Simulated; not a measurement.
## Calculated with an electronic-structure code: LaCd$_{2}$Ge$_{2}$, settings compared

input.yaml:

```yaml
crystal:
  lattice:
    - [2.16155364, 4.07593592, 0.03759699]
    - [-2.31831217, 4.16644136, 0.00475726]
    - [0.05359561, 0.0399094, 7.42516928]
  atoms:
    - { symbol: Ge, position: [0.328854, 0.339815, 0.247861] }
    - { symbol: Ge, position: [0.620825, 0.707958, 0.716616] }
    - { symbol: Cd, position: [0.348924, 0.317451, 0.642457] }
    - { symbol: Cd, position: [0.676947, 0.642486, 0.39058] }
    - { symbol: La, position: [0.979262, 0.966969, 0.98278] }
kpoints:
  mp_grid: { grid: [5, 5, 3], shift: [0.5, 0.0, 0.5] }
magnetization:
  spin_polarized: false
scf:
  occupations: { method: cold, width: 0.0763 }
hamiltonian:
  pseudopotentials: { kind: paw }
  xc: r2scan
basis:
  ecutwfc: 500
output:
  forces: true
  stress: true
  eigenvalues: true
```

Run with:

```bash
dft run input.yaml --threads 1 --pin off --max-ram 2560MiB --backend cpu --events-out ev --progress --plain --runs-dir out
```

Origin of the cell: a known structure type with other elements, at an estimated volume, so it need not be a known compound.

Output of this run (shortened):

```
Pseudopotentials: kind: paw
Pseudopotential: Ge, paw, valence charge 14, recommended cutoff 500 eV (meta_gga), Ge.paw
Pseudopotential: Cd, paw, valence charge 20, recommended cutoff 500 eV (meta_gga), Cd.paw
Pseudopotential: La, paw, valence charge 11, recommended cutoff 500 eV (meta_gga), La.paw
Functional definition: r2SCAN
  exchange = r2scan_x(k0 = k0, k1 = k1, a1 = a1)
  correlation = r2scan_c
Crystal: 5 atoms, lattice volume = 137.022 Å³
Basis set: ecut = 500 eV, 3487 PW (Γ), exchange–correlation on 144×144×240 points (64 copies of the dense FFT grid, shifted against one another)
Bands: 48, of which v1, the nominal top of the filled ones, is band 40 counted from 1 (39 counted from 0)
Symmetry: 1 space group operations
[… 11 lines left out …]
Initial density: superposition of atomic densities (neutral atoms: chi_scale 0, normalization atom), corrected by the library's trained network
Functional: x = r2scan, c = r2scan; τ floored in thin density (d = 2e-4 eV/Å³)
SCF iter   1: F=—  HF=-31408.093937 eV  Δρ=8.02e-3  dr2=2.16e-1  dr2_τ=2.18e-2
SCF iter   2: F=—  HF=-31408.096790 eV  S|Δr|=    0.00e0  Δρ=3.97e-3  dr2=1.85e-2  dr2_τ=1.34e-3  defer=58
SCF iter   3: F=—  HF=-31408.092612 eV  S|Δr|=    0.00e0  Δρ=2.42e-3  dr2=1.39e-2  dr2_τ=1.05e-4  defer=58
SCF iter   4: F=—  HF=-31408.088087 eV  S|Δr|=    0.00e0  Δρ=1.01e-3  dr2=3.55e-3  dr2_τ=2.01e-5  defer=58
SCF iter   5: F=—  HF=-31408.087369 eV  S|Δr|=    0.00e0  Δρ=2.90e-4  dr2=2.13e-4  dr2_τ=3.36e-6  defer=58
SCF iter   6: F=—  HF=-31408.087319 eV  S|Δr|=    0.00e0  Δρ=9.91e-5  dr2=2.78e-5  dr2_τ=4.97e-7  defer=58
SCF iter   7: F=—  HF=-31408.087326 eV  S|Δr|=    0.00e0  Δρ=3.34e-5  dr2=3.60e-6  dr2_τ=7.78e-8  defer=58
SCF iter   8: F=—  HF=-31408.087326 eV  S|Δr|=    0.00e0  Δρ=9.79e-6  dr2=2.87e-7  dr2_τ=5.25e-9  defer=58
SCF iter   9: F=-31408.087326 eV  HF=-31408.087326 eV  S|Δr|=    0.00e0  Δρ=3.62e-6  dr2=2.38e-8  dr2_τ=1.35e-9
SCF 1 converged in 9 iterations: F = -31408.087326 eV  dr2 = 2.38e-8
SCF converged after 9 iterations
Stability not checked: this state was not tested for a lower state beside it, because cold or Methfessel-Paxton smearing, or corrected tetrahedra, fill the levels in a way that the test cannot read (fill_not_monotonic; […]
Free energy (F): -31408.087326 eV
Harris-Foulkes:  -31408.087326 eV  (|F-HF|=2.63e-9)
Internal energy: -31408.083628 eV  (E = F + TS)
E sigma→0 (E₀):  -31408.086093 eV
Entropy (-TS):   -0.003698 eV (-0.740 meV/atom)
Fermi energy:    9.629209 eV
--- Per-component energies (eV) ---
  E_band       = -1340.298759
  E_kinetic    = 1419.770925
  E_local      = -13720.896578  (includes V_loc(G=0)·N_el)
  E_nonlocal   = 997.403146
  E_hartree    = 6263.625757
  E_xc         = -606.281736
  E_vxc        = -787.616996  (∫ρ·V_xc dr)
  E_paw        = -17712.461224  (= ΣΔE_a)
  E_vpaw       = -1827.190030  (= ΣTr[D̂ρ^β])
  E_aug_tail   = 0.000044  (compensation charges beyond the density's cutoff)
  E_vtau       = 50.975789  (kinetic-family band-sum trace: ∫τ·v_τ [+ j·A + Jᵃ·Aᵃ] dr)
  E_ewald      = -8046.011403
  E_core_change = -3.232560  (= ΣΔE_core)
  E_smearing   = -0.003698  (= −TS)
  Σ components = -31408.087326   (vs F -31408.087326, Δ=0.00e0)
--- Forces (eV/Å), atoms counted from 1 ---
  atom   1  Ge     0.254780    -0.088426    -0.362452
  atom   2  Ge     1.044044    -0.515364     2.366810
  atom   3  Cd    -1.072137     0.383758    -0.332201
  atom   4  Cd    -0.015716    -0.030599    -2.156846
  atom   5  La    -0.210962     0.250630     0.484811
  max |Σ_I F_I| component: 1.22e-4 eV/Å
--- Stress (GPa, compression-positive) ---
       -1.565952       0.151513      -0.625789
        0.151513      -5.355133      -0.261276
       -0.625789      -0.261275       1.123068
  P = ⅓ Tr σ = -1.9327 GPa (-19.327 kbar)
```

The same input was run again with these changes:

1. `hamiltonian.hubbard` default → { sites: [{ species: La, l: f, u_eff: 6.0 }], double_counting: fll }
2. `scf.mixing.preconditioner` default → ldos; `basis.ecutwfc` 500 → "51.4 Ry"
3. `kpoints.mp_grid.grid` [5, 5, 3] → [8, 8, 4]
4. `kpoints.KSPACING` default → 0.3; `scf.max_iter` default → 80

| run | end | SCF iterations | P (GPa) | max force component (eV/Å) | gap on mesh (eV) | moment (μB) | ΔE(σ→0) (meV/atom) |
| --- | --- | --- | --- | --- | --- | --- | --- |
| base | converged | 9 | -1.93 | 2.367 | none | – | 0 |
| 1 | converged | 12 | -1.63 | 2.287 | none | – | – |
| 2 | converged | 9 | -1.94 | 2.366 | none | – | -2.16 |
| 3 | converged | 9 | -1.99 | 2.407 | none | – | 0.13 |
| 4 | input refused | 0 | – | – | – | – | – |

Energies are compared only where functional, datasets, charge and starting cell are the same.

Caveats of the base run: no moments, though an odd count or open d shells may carry them; no spin-orbit coupling, though heavy elements are present; the k mesh is coarse if the cell is a metal.

Time of the base run: 47 s on 1 thread of Intel(R) Xeon(R) Platinum 8488C (Sapphire Rapids), on a shared host, peak memory 0.85 GiB, from the program's own first density.
